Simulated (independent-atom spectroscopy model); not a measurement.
## LaCrGe₃: photoelectron survey

Material: LaCrGe₃, density 7.07 g/cm³ (from a cell in the Crystallography Open Database). Simulated survey. Each area is atoms × Dirac-Hartree-Slater cross section × dipole angular factor (unpolarised light) × TPP-2M mean free path, with flat transmission and tabulated elemental binding energies, so there are no chemical shifts. The TPP-2M gap parameter is set to 0, which shortens the paths if the solid is an insulator. At this photon energy non-dipole terms are ignored and TPP-2M is extrapolated. Listed are full shells bound by more than 14 eV, with kinetic energy above 150 eV and area above 1 % of the strongest (a doublet is listed only if both partners pass the cuts on binding and kinetic energy, and then whole if its stronger partner passes 1 %); Auger lines and the 2s levels of N, O and F are left out, and shallow levels are bands in real solids.

Conditions: photon energy 5414.7 eV, 90° between source and analyser.

| binding energy (eV) | assignment | relative intensity |
| --- | --- | --- |
| 16.8 | La 5p3/2 | 2.0 |
| 19.3 | La 5p1/2 | 1.1 |
| 29.2 | Ge 3d5/2 | 1.1 |
| 29.8 | Ge 3d3/2 | 0.76 |
| 34.3 | La 5s | 1.5 |
| 42.2 | Cr 3p | 1.5 |
| 74.1 | Cr 3s | 2.6 |
| 102.5 | La 4d5/2 | 5.5 |
| 105.3 | La 4d3/2 | 4.0 |
| 120.8 | Ge 3p3/2 | 13.9 |
| 124.9 | Ge 3p1/2 | 7.5 |
| 180.1 | Ge 3s | 19.2 |
| 196.0 | La 4p3/2 | 12.9 |
| 205.8 | La 4p1/2 | 7.1 |
| 274.7 | La 4s | 7.9 |
| 574.1 | Cr 2p3/2 | 7.7 |
| 583.8 | Cr 2p1/2 | 4.1 |
| 696.0 | Cr 2s | 16.7 |
| 836.0 | La 3d5/2 | 27.5 |
| 853.0 | La 3d3/2 | 20.0 |
| 1128.0 | La 3p3/2 | 52.8 |
| 1209.0 | La 3p1/2 | 28.4 |
| 1217.0 | Ge 2p3/2 | 91.9 |
| 1248.1 | Ge 2p1/2 | 49.3 |
| 1362.0 | La 3s | 27.0 |
| 1414.6 | Ge 2s | 100.0 |
